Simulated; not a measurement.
WS2:
```cif
data_S2W
_chemical_formula_sum 'W1 S2'
_space_group_name_H-M_alt 'P-6m2'
_space_group_IT_number 187
_space_group_name_Hall 'P -6 2'
_cell_length_a 3.15394
_cell_length_b 3.15394
_cell_length_c 6.70173
_cell_angle_alpha 90.000
_cell_angle_beta 90.000
_cell_angle_gamma 120.000
loop_
_atom_site_label
_atom_site_type_symbol
_atom_site_symmetry_multiplicity
_atom_site_Wyckoff_symbol
_atom_site_fract_x
_atom_site_fract_y
_atom_site_fract_z
_atom_site_occupancy
W1 W 1 a 0.00000 0.00000 0.00000 1
S1 S 2 h 0.33333 0.66667 0.23518 1
```

Relaxed with PBE+D3(BJ).

Question: Tabulate the valence density and the electron localisation function along the shortest W–W contact (3.15 Å), PBE+D3(BJ) in a plane-wave PAW code.

Answer: 

| distance from W (Å) | density (e/Å³) | ELF |
|---|---|---|
| 0.32 | 5.28 | 0.39 |
| 0.47 | 5.00 | 0.68 |
| 0.63 | 3.46 | 0.72 |
| 0.79 | 1.83 | 0.57 |
| 0.95 | 0.83 | 0.32 |
| 1.10 | 0.44 | 0.20 |
| 1.26 | 0.32 | 0.23 |
| 1.42 | 0.27 | 0.30 |
| 1.58 | 0.26 | 0.34 |
| 1.73 | 0.27 | 0.30 |
| 1.89 | 0.32 | 0.23 |
| 2.05 | 0.44 | 0.20 |
| 2.21 | 0.83 | 0.32 |
| 2.37 | 1.83 | 0.57 |
| 2.52 | 3.46 | 0.72 |
| 2.68 | 5.00 | 0.68 |
| 2.84 | 5.28 | 0.39 |

The density is the valence pseudo-density with augmentation charge, so density and ELF within about 1 Å of a nucleus are not all-electron values.

The first step of the workflow began from a Materials Project structure, measured or hypothetical; the Crystallography Open Database copy checked does not list it. It is not the phase usual at ambient conditions (space group No. 194). The cell keeps a stress of up to 0.3 GPa. The PBE+D3(BJ) relaxation kept the symmetry of its start. At this level the phase is mechanically unstable. The run is not spin-polarised. Spin–orbit coupling is left out wherever it is not named.

Potentials: the later of the program's two PAW sets.
